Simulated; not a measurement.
Input and command of a calculation (plane waves; scalar-relativistic PAW potentials unless the input names others):

```yaml
crystal:
  lattice:
    - [0.0, 0.0, -5.9614246478]
    - [-5.9578656155, 0.0, 0.0]
    - [0.0, 11.230755623, -1.1922849296]
  atoms:
    - { symbol: Be, position: [0.2, 0.5, 0.25] }
    - { symbol: Be, position: [0.6, 1.0, 0.75] }
    - { symbol: Be, position: [0.7, 0.5, 0.25] }
    - { symbol: Be, position: [0.1, 1.0, 0.75] }
    - { symbol: I, position: [0.4261422652, 0.2746852207, 0.3692886739] }
    - { symbol: I, position: [-0.1738577348, 0.7746852207, 0.8692886739] }
    - { symbol: I, position: [-0.1261422652, 0.2253147793, 0.6307113261] }
    - { symbol: I, position: [0.4738577348, 0.7253147793, 0.1307113261] }
    - { symbol: I, position: [-0.0261422652, 0.2746852207, 0.1307113261] }
    - { symbol: I, position: [0.3738577348, 0.7746852207, 0.6307113261] }
    - { symbol: I, position: [0.3261422652, 0.2253147793, 0.8692886739] }
    - { symbol: I, position: [-0.0738577348, 0.7253147793, 0.3692886739] }
basis:
  ecutwfc: "400 eV"
kpoints:
  mp_grid: { grid: [4, 4, 2] }
hamiltonian:
  xc: pbe
  dispersion: d3bj
  pseudopotentials: { kind: nc, accuracy: standard }
scf:
  occupations: { method: gaussian, width: 0.05 }
  n_extra_bands: 2
output:
  forces: true
  eigenvalues: true
  stress: true
```

```bash
dft run input.yaml --threads 2 --pin off --max-ram 5120MiB --backend cpu --events-out ev --progress --plain --runs-dir out
```

Abridged log:
```
Warning: basis.ecutwfc = 400 eV is below the records' recommended 1197.300995 eV, and the density's cutoff is lower with it unless basis.ecutrho_ratio is high enough to keep the records' density cutoff: compare with a run at a higher cutoff
scf.n_extra_bands = 2 over 36 filled bands (N_el = 72.0): the run solves 38 bands
Pseudopotentials: kind: nc
Pseudopotential: Be, nc, valence charge 4, recommended cutoff 1197.300995 eV (normal), Be.nc.paw (PseudoDojo's, or run here from an input of PseudoDojo's; its table is named by hamiltonian.pseudopotentials.accuracy)
Pseudopotential: I, nc, valence charge 7, recommended cutoff 952.398519 eV (normal), I.nc.paw (PseudoDojo's, or run here from an input of PseudoDojo's; its table is named by hamiltonian.pseudopotentials.accuracy)
Functional definition: PBE
Crystal: 12 atoms, lattice volume = 398.887 Å³
Basis set: ecut = 400 eV, 7259 PW (Γ), exchange–correlation on 80×80×150 points (8 copies of the dense FFT grid, shifted against one another)
Bands: 38, of which v1, the nominal top of the filled ones, is band 36 counted from 1 (35 counted from 0)
Symmetry: 4 space group operations
Space group: P21/c (ITA 14), of the structure as read, at distance tolerance 7.4e-5 Å
k-points: 18 of 32
Initial density: superposition of atomic densities (chi_scale 0.1, normalization cell, long waves kept (reshape's long-wave potential 0.05 eV rms))
Initial wavefunctions: pseudopotential atomic-orbital guess
Functional: x = pbe(κ = 0.804, μ = 0.21951497), c = pbe(β = 0.06672455)
SCF iter   1: F=—  HF=-4283.971504 eV  |F-HF|=—  |Δ(HF+E_count)|=         —  Δρ=1.15e-1  dr2=1.08e1  ethr=3.10e-3  ⟨swp⟩=12.1  Hψ=4544  notcnv=0
SCF iter   2: F=—  HF=-4282.106212 eV  |F-HF|=—  |Δ(HF+E_count)|=    1.87e0  Δρ=5.76e-2  dr2=1.68e0  ethr=3.10e-3  ⟨swp⟩=3.0  Hψ=1390  notcnv=0
SCF iter   3: F=—  HF=-4282.030348 eV  |F-HF|=—  |Δ(HF+E_count)|=   7.59e-2  Δρ=8.05e-3  dr2=4.29e-2  ethr=2.34e-3  ⟨swp⟩=4.0  Hψ=1404  notcnv=0
SCF iter   4: F=—  HF=-4282.038488 eV  |F-HF|=—  |Δ(HF+E_count)|=   8.14e-3  Δρ=6.47e-4  dr2=2.00e-3  ethr=5.96e-5  ⟨swp⟩=2.9  Hψ=1363  notcnv=0
SCF iter   5: F=—  HF=-4282.041229 eV  |F-HF|=—  |Δ(HF+E_count)|=   2.74e-3  Δρ=9.17e-5  dr2=3.54e-5  ethr=2.77e-6  ⟨swp⟩=2.0  Hψ=1243  notcnv=0
SCF iter   6: F=—  HF=-4282.049110 eV  |F-HF|=—  |Δ(HF+E_count)|=   7.88e-3  Δρ=4.25e-5  dr2=1.18e-5  ethr=4.91e-8  ⟨swp⟩=2.2  Hψ=1430  notcnv=0
SCF iter   7: F=—  HF=-4282.049121 eV  |F-HF|=—  |Δ(HF+E_count)|=   1.11e-5  Δρ=7.83e-6  dr2=5.78e-7  ethr=1.64e-8  ⟨swp⟩=2.0  Hψ=1132  notcnv=0
SCF iter   8: F=—  HF=-4282.049122 eV  |F-HF|=—  |Δ(HF+E_count)|=   8.24e-7  Δρ=3.55e-6  dr2=1.24e-7  ethr=1.39e-10  ⟨swp⟩=10.5  Hψ=4011  notcnv=0
SCF iter   9: F=-4282.049122 eV  HF=-4282.049122 eV  |F-HF|=3.41e-10  |Δ(HF+E_count)|=   8.43e-9  Δρ=5.24e-7  dr2=3.30e-9  ethr=1.39e-10  ⟨swp⟩=5.0  Hψ=2859  notcnv=0
SCF 1 converged in 9 iterations: F = -4282.049122 eV  dr2 = 3.30e-9
SCF converged after 9 iterations
Free energy (F): -4282.049122 eV
Harris-Foulkes:  -4282.049122 eV  (|F-HF|=3.41e-10)
Internal energy: -4282.049122 eV  (E = F + TS)
E sigma→0 (E₀):  -4282.049122 eV
Fermi energy:    4.617922 eV
  E_disp       = -3.119833  (pairwise vdW)
--- Forces (eV/Å), atoms counted from 1 ---
  atom   1  Be    -0.02803459     0.04562336    -0.00646556
  atom   2  Be    -0.02803459    -0.04562336     0.00646556
  atom   3  Be     0.02803459     0.04562336    -0.00646556
  atom   4  Be     0.02803459    -0.04562336     0.00646556
  atom   5  I      0.04521429     0.04292658     0.01634609
  atom   6  I     -0.05479344    -0.36482344    -0.35097712
  atom   7  I     -0.04521429    -0.04292658    -0.01634609
  atom   8  I      0.05479344     0.36482344     0.35097712
  atom   9  I     -0.05479344     0.36482344     0.35097712
  atom  10  I      0.04521429    -0.04292658    -0.01634609
  atom  11  I      0.05479344    -0.36482344    -0.35097712
  atom  12  I     -0.04521429     0.04292658     0.01634609
--- Stress (GPa, compression-positive) ---
       -0.071558       0.000000       0.000000
        0.000000       1.221900       0.911330
        0.000000       0.911330       0.455454
  P = ⅓ Tr σ = 0.5353 GPa (5.353 kbar)
```

Apart from outputs, the input differs from a reference run on usual settings in scf.n_extra_bands: not typed → 2; basis.ecutwfc: 420 → "400 eV"; hamiltonian.pseudopotentials: not typed → {"kind": "nc", "accuracy": "standard"}. The reference, at the same geometry (not necessarily relaxed), gave pressure 0.47 GPa, largest force 0.540 eV/Å, gap on the mesh 3.63 eV. This run converged in 9 SCF iterations (reference: 6) with a total energy on another zero, pressure 0.54 GPa, largest force 0.509 eV/Å, gap on the mesh 3.75 eV. Its cutoff is looser than usual. The Hamiltonian differs as well, so the change in the result can't be put down to that alone.

It took 9.1 s on 2 threads of Intel(R) Xeon(R) CPU @ 2.60GHz (Ice Lake) (shared host), peak memory 0.68 GiB.